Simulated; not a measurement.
In the unnamed program at the PBEsol level (PAW), AlN in the rock salt structure (Fm-3m) relaxes to a = 4.045 Å. Al has 6 nearest neighbours from 2.02 Å (octahedral); N has 6 nearest neighbours from 2.02 Å (octahedral). Against the elements it lies at -1.36 eV/atom, with no fitted shifts.

The Kohn–Sham gap is 4.55 eV (indirect). The valence maximum lies at Γ and the conduction minimum at X (3 equivalent valleys). The screened hybrid HSE06 puts the gap at 6.02 eV. Electrons at the band edge weigh 0.33, 0.33, 0.58 mₑ (principal values).

The bulk modulus is 263 GPa. The relaxed-ion elastic constants in GPa are C11 = 453, C12 = 168, C44 = 312. The elastic constants imply a Debye temperature near 1210 K. Perturbation theory gives ε∞ = 5.17. Born charges are Al +2.97, N -2.97 e.

This is a known high-pressure phase of the composition, computed here at zero pressure and temperature. The PBEsol relaxation kept the symmetry of its start; whether a distortion lowers the energy is not shown. The references are the lowest solids computed at this level, not always the standard phases (solids in place of the gases).

Potentials: the later of the program's two PAW sets.
